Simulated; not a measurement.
TaAg:
Space group Pmma (No. 51); a = 4.7089 Å, b = 2.7507 Å, c = 5.2201 Å, α = 90.00°, β = 90.00°, γ = 90.00°

```tsv
atom	site	symmetry	x	y	z
Ag	2e	mm2	0.7500	0.0000	0.1474
Ta	2f	mm2	0.2500	0.5000	0.3486
```

Relaxed with PBEsol.

**Question.** Decompose the optical modes at the zone centre into irreducible representations, and say which are infrared and Raman allowed.

**Answer.** Point group mmm: Γ_opt = 2Ag + B1u + 2B2g + B2u + 2B3g + B3u. Infrared: B1u, B2u, B3u. Raman: Ag, B2g, B3g.

**Question.** Assign frequencies (DFPT, the unnamed program at the PBEsol level (PAW)).

**Answer.** B3g 18i, B3g 96, Ag 110, B2u 113, B2g 118, B3u 141, B1u 168, Ag 175, B2g 180 cm⁻¹.

Subscripts of B labels follow the axes of the standard setting.

The start of the workflow was typed in or built on a structure type; neither database checked (COD, Materials Project) lists it. Its standing as an ambient phase is unchecked. Symmetry was held in the PBEsol relaxation; phonons show weakly imaginary modes. No spin polarisation was allowed. Its formation energy is positive at this level, so the cell may be metastable or incomplete. As this level gives no gap, phonon frequencies hold no LO–TO term and depend on the k-mesh and smearing (Fermi–Dirac, 0.1 eV here). Axis ratios of metals converge slowly with the k-mesh, so a and c are less sure than the volume. Scalar-relativistic: spin–orbit coupling is off unless named, which matters more the heavier the elements.

Potentials: the earlier of the program's two PAW sets. The files were generated under PBE; for other functionals the program regenerates the frozen cores, and for LDA and PBEsol the local potential too.
